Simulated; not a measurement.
SbTePd: computed property card

SbTePd:
```xyz
12
Lattice="6.6409 0.0000 0.0000 0.0000 6.6409 0.0000 0.0000 0.0000 6.6409" Properties=species:S:1:pos:R:3 pbc="T T T"
Sb     4.1640     4.1640     4.1640
Sb     5.7974     2.4770     0.8435
Sb     0.8435     5.7974     2.4770
Sb     2.4770     0.8435     5.7974
Te     2.4832     2.4832     2.4832
Te     0.8373     4.1577     5.8037
Te     5.8037     0.8373     4.1577
Te     4.1577     5.8037     0.8373
Pd     0.0256     0.0256     0.0256
Pd     3.2948     6.6153     3.3461
Pd     3.3461     3.2948     6.6153
Pd     6.6153     3.3461     3.2948
```

Space group P2_13 (No. 198); conventional cell a = b = c = 6.6409 Å, α = β = γ = 90.00°.

Method: DFT-PBE with PAW potentials. The cell and atoms are relaxed at this level. Other levels are named where they apply.

### Cell and energy

```
Quantity                                                       Value
-----------------------------------------------------  -------------
Volume per atom                                             24.41 Å³
Density                                                   8.07 g/cm³
Formation energy from the elements (no fitted shifts)  -0.36 eV/atom
```

### Electronic structure

```
Item                                                                        Result
------------------------------------  --------------------------------------------
Electronic character                                             metallic (no gap)
Density of states at the Fermi level  0.47 states/eV per atom (mean over ±0.08 eV)
```

The first step of the workflow began from a Materials Project structure, measured or hypothetical; the Crystallography Open Database files this formula in space group No. 198, but the cells were not matched. Whether it is the stable phase at ambient conditions was not checked. The cell was relaxed with PBE under the symmetry of its start; its stability against distortions is not shown here. The run is not spin-polarised. The references are the lowest solids computed at this level, not always the standard phases. Spin–orbit coupling is left out wherever it is not named.

Potentials: the later of the program's two PAW sets.
